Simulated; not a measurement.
Ga$_{2}$S$_{3}$:
Space group Cc (No. 9); a = 11.122 Å, b = 6.393 Å, c = 7.004 Å, α = 90.00°, β = 121.02°, γ = 90.00°

```csv
atom,site,symmetry,x,y,z
Ga,4a,1,0.2973,0.5669,0.3806
Ga,4a,1,0.4564,0.0968,0.3716
S,4a,1,0.1593,0.4037,0.4949
S,4a,1,0.3225,0.0836,0.9869
S,4a,1,0.0034,0.0865,0.0169
```
(The calculation used a cell of 10 atoms; values per cell refer to that cell.)

Relaxed at zero pressure with the unnamed program at the PBEsol level (PAW).

Question: The volume is raised by 3 % and shape and atoms relax at that volume. What pressure results, and how do the axes share the change?

Answer: -0.9 GPa; a 1.4 %, b 1.1 %, c 0.6 %; the energy rises by 2 meV/atom.

Question: The gap sampled on the k-mesh is 1.76 eV before. And after?

Answer: 1.72 eV.

Question: Give the new structure.

Answer: 
Space group Cc (No. 9); a = 11.273 Å, b = 6.463 Å, c = 7.043 Å, α = γ = 90.00°, β = 121.06°

| atom | site | symmetry | x | y | z |
|---|---|---|---|---|---|
| Ga | 4a | 1 | 0.2970 | 0.5653 | 0.3802 |
| Ga | 4a | 1 | 0.4565 | 0.0970 | 0.3704 |
| S | 4a | 1 | 0.1596 | 0.4098 | 0.4957 |
| S | 4a | 1 | 0.3261 | 0.0872 | 0.9862 |
| S | 4a | 1 | 0.4998 | 0.5904 | 0.0185 |

The phase is kept; no other phase was compared at this pressure.

The first step of the workflow began from a Materials Project structure, measured or hypothetical; the Crystallography Open Database files this formula in space group No. 9, but the cells were not matched. Whether it is the stable phase at ambient conditions was not checked. Symmetry was held in the PBEsol relaxation; its stability against distortions is not shown here. Spin–orbit coupling is left out wherever it is not named.

Potentials: the later of the program's two PAW sets.
